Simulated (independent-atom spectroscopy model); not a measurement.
Microprobe k-ratios of Er₂Al

Material: Er₂Al, density 7.903 g/cm³ (from a DFT-relaxed cell). Simulated microprobe data: single-scattering Monte Carlo (8000 tracks, Dirac elastic cross sections, Joy-Luo stopping), k-ratios against notional pure-element standards, absorption on the way out, no fluorescence or Coster-Kronig feeding. H to Be give no line.

Beam 15 keV at normal incidence, take-off angle 40°.

```tsv
line	mass share (%)	k-ratio	k / mass fraction	escaping fraction	mean depth (nm)
Er Lα	92.5	0.894	0.97	0.97	160
Al Kα	7.5	0.0361	0.48	0.33	230
```

Run: 0.54 s of CPU time on 1 thread of Intel(R) Xeon(R) Processor @ 2.60GHz (shared host), peak memory 0.87 GiB. The time includes the standards where they had not yet been cached.
